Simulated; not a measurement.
CmZn (CsCl-type structure)

Method: PBEsol, scalar-relativistic; collinear spin; PAW, 420 eV, 10×10×10 k-mesh, Gaussian smearing of 0.05 eV. The datasets are the program's generated set soft_2.

```yaml
crystal:
  lattice:
    - [3.51631, 0.00000, 0.00000]
    - [0.00000, 3.51631, 0.00000]
    - [0.00000, 0.00000, 3.51631]
  atoms:
    - { symbol: Cm, position: [0.00000, 0.00000, 0.00000] }
    - { symbol: Zn, position: [0.50000, 0.50000, 0.50000] }
```

The start was a prototype's sites filled with these elements, not a measured cell.

Magnetic state: ferromagnetic, site spin moments Cm 6.76 μB.

Path: Γ–X–M–Γ–R–X | R–M, with Γ = (0.000, 0.000, 0.000), X = (0.000, 0.500, 0.000), M = (0.500, 0.500, 0.000), R = (0.500, 0.500, 0.500) in reciprocal vectors of the calculation's cell.

Bands as a text map, energy in eV from the Fermi level (dashes), each leg drawn with the same width, + spin up, o spin down, # both:
```
  3.71 |  +         o   o+o     o +    #        o +  
  3.43 |            +   +o #  +   o   # +            
  3.14 |    o      o +++       +        oo     #o  ++
  2.86 |   +      o  + +  #    o   o    +       +    
  2.57 |     o      +   ##       #  oo +    ooo      
  2.29 |    + o  o #oo o   +    # +   +  #o      o   
  2.00 |       ooooooooo                   o       oo
  1.71 |     +   o+     o      +          o    ++ o  
  1.43 |      +oo#oooooo+o+     ooo    o#o+o     o oo
  1.14 |ooooooo###oo#oo#o#oooooo #o#ooooooo#ooooooooo
  0.86 |oooooooooo#####ooooooooo#oooo#oooo#ooo#ooooo#
  0.57 |ooooooooo +oooo##ooooooo    +  o +oo++   #o#o
  0.29 |         oo      # o   o oo      +      o    
  0.00 |---o-----+-oooooo-+-----#-----o--o+-------+oo
 -0.29 |     ++++    o     +   +           +   o  #  
 -0.57 | ++++         +o  o++ +  # o    #        # ++
 -0.86 |++ +o        +    +  +       o        o      
 -1.14 |    +       o  + o             #        #    
 -1.43 |                o+        #   o+     o o     
 -1.71 |     o     o+   +           o # o   o  +     
 -2.00 |     +                     ooo  +   ooo      
 -2.29 |           +               + +       o+      
 -2.57 |++++++#+++#+++++++++++++  +++++++#+++++++++++
 -2.86 |+++++++++++++++++++++++++++#+#++++++++#++++++
 -3.14 |    ++   o +++++++                      +++++
 -3.43 |      +oo +                 + o  +oo++ o     
 -3.71 |       o oo               o+ + ooo o  + o    
 -4.00 |       +++ o                  +   ++   + o   
        Γ      X      M      Γ      R      XR       M
```

(1) By these bands, is it a metal or an insulator, and if it has a gap, where are the band edges on this path?

Answer:

(1) A metal: bands cross the Fermi level.

Without a U the 5f levels of Cm lie too near the Fermi level, so their share of the states there, and what hangs on it, is overstated. For elements this heavy, spin–orbit coupling would shift levels and gaps; it isn't included here. The run wasn't fully tested for a lower electronic state. Site moments are of spin, integrated over atomic spheres. No antiparallel order was tried.

Time and hardware: the run behind this (2 atoms in its input, 2 SCF iterations) took 6.7 s on 4 threads (processor not recorded). The program was a development build.
